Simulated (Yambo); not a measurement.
Yambo run on a free-standing GaS monolayer (symmetry P-3m1, slab cell 18.1 Å high). The wavefunctions are PBE (stringent potentials; pw.x of Quantum ESPRESSO, ONCV potentials, scalar-relativistic) ones on a 6×6×1 mesh (27 occupied bands); a = b = 3.580 Å, c = 18.100 Å, α = β = 90.00°, γ = 120.00°.

Yambo input:

```
rim_cut
HF_and_locXC
RandQpts= 1000000
RandGvec= 2 Ry
CUTGeo= "slab z"
EXXRLvcs= 114 Ry
VXCRLvcs= 456 Ry
% QPkrange
 1 | 1 | 27 | 28 |
 2 | 2 | 27 | 28 |
 4 | 4 | 27 | 28 |
 7 | 7 | 27 | 28 |
%
```

k points by index: 1 = Γ, 2 = (0, 0.167), 4 = M, 7 = K.

Resulting energies as the program prints them:

```
#    K-point    Band    Eo [eV]    Ehf [eV]    Vxc [eV]    Vnlxc [eV]
#
    1    27    -0.098833    -2.593095    -12.37087    -14.86513
    1    28    2.580668    6.735829    -12.32579    -8.170627
    2    27    0.000000    -2.460903    -12.66625    -15.12715
    2    28    3.445823    7.818414    -12.51173    -8.139141
    4    27    -0.935463    -3.712808    -12.63000    -15.40735
    4    28    2.710502    6.545762    -11.41696    -7.581704
    7    27    -1.404079    -3.970630    -12.36423    -14.93078
    7    28    3.512940    7.467726    -10.35439    -6.399607
```
Exchange alone, without screening.

Spin-orbit coupling is not included.

Geometry relaxed with PBEsol.

This is a model layer cut from the bulk structure; whether it is stable on its own was not checked.
